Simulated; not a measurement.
Swapping elements in the structure of TiO2

The calculation used an electronic-structure code, DFT PBE+U, scalar-relativistic, plane waves, PAW. Run with 420 eV cutoff, 6×6×4 k-mesh, Gaussian smearing of 0.02 eV, no spin polarisation, U_eff Ti 4.0 eV on d shells.

Starting point, cell and atoms relaxed:

Space group C2/m (No. 12). a = 12.350 Å, b = 3.789 Å, c = 6.624 Å, α = 90.00°, β = 107.00°, γ = 90.00°
```
atom site symmetry x y z
  Ti    4i m  0.8057  0.0000  0.7187
  Ti    4i m  0.6009  0.5000  0.7081
   O    4i m  0.5586  0.5000  0.3731
   O    4i m  0.6401  0.0000  0.7078
   O    4i m  0.6318  0.5000  0.0033
   O    4i m  0.7366  0.0000  0.3458
```

Each substitution replaces an element on all its sites; cell and atoms are then relaxed within the symmetry of the start. The crystals needn't be the stable forms of their compositions. Lengths are those of the primitive cell. Mesh and smearing follow each crystal's size and gap, and all runs are without spin polarisation. Gaps are Kohn–Sham gaps over the whole zone.

| formula | V (Å³/atom) | a (Å) | b (Å) | c (Å) | gap (eV) | space group |
| --- | --- | --- | --- | --- | --- | --- |
| TiO2 | 12.35 | 6.459 | 6.459 | 6.624 | 3.18 | C2/m (12) |

Question: After Ti→Si, what comes out?

Answer: SiO2: the volume per atom goes down by 3.06 Å³ to 9.29 Å³ (-24.8 %), the gap is 4.96 eV (indirect), space group C2/m (12).

Question: After Ti→Zr, what comes out?

Answer: ZrO2: the volume per atom rises by 2.73 Å³ to 15.08 Å³ (+22.1 %), the gap is 4.37 eV (indirect), space group C2/m (12).

Time and hardware: 6 of the runs behind this (inputs of 12 atoms) took 59 s to 4.2 min of wall time each (median 1.7 min), on 2 threads (processor not recorded). Among them: PBE cell relaxation (2 runs), 83 s to 2 min each; PBE+U cell relaxation, 4.2 min. This isn't a like-for-like benchmark. The program was a development build.
